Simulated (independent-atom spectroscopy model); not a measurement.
Calculated: specular X-ray reflectivity by Parratt recursion with Névot-Croce roughness and Henke factors; no beam divergence or background; θ is the grazing angle of incidence, not 2θ. Photon energy 8047.8 eV (λ = 1.5406 Å).

**Question.** A film of Sn lies on Si (density 2.33 g/cm³, roughness 0.58 nm). What thickness, density and surface roughness give this curve?

```csv
θ (°),log₁₀ R
0.09,-0.02
0.13,-0.04
0.17,-0.05
0.21,-0.07
0.25,-0.09
0.29,-0.13
0.33,-0.20
0.37,-0.47
0.41,-1.03
0.45,-1.01
0.49,-1.64
0.53,-1.67
0.57,-1.54
0.61,-1.98
0.65,-2.44
0.69,-2.03
0.73,-2.09
0.77,-2.64
0.81,-2.79
0.85,-2.42
0.89,-2.51
0.93,-3.03
0.97,-3.16
1.01,-2.78
1.05,-2.83
1.09,-3.28
1.13,-3.52
1.17,-3.13
1.21,-3.10
1.25,-3.46
1.29,-3.82
1.33,-3.47
1.37,-3.36
1.41,-3.61
1.45,-4.03
1.49,-3.80
1.53,-3.62
1.57,-3.77
1.61,-4.16
1.65,-4.12
1.69,-3.88
1.73,-3.94
1.77,-4.25
1.81,-4.38
1.85,-4.16
1.89,-4.12
1.93,-4.34
1.97,-4.57
2.01,-4.43
2.05,-4.33
2.09,-4.46
2.13,-4.70
2.17,-4.68
2.21,-4.55
2.25,-4.60
2.29,-4.80
2.33,-4.88
2.37,-4.77
2.41,-4.76
2.45,-4.91
```

**Answer.** The curve was made with thickness 25.1 nm, density 7.3 g/cm³ and roughness 0.27 nm. In a fit the fringe spacing fixes the thickness, the fringe contrast, and the critical angle where the film's is the higher one, the density, and the decay at high angle the roughness. Three successive clear minima on this grid, from 1.97° to 2.33°, give λ/(2Δsin θ) ≈ 25 nm without a refraction correction.
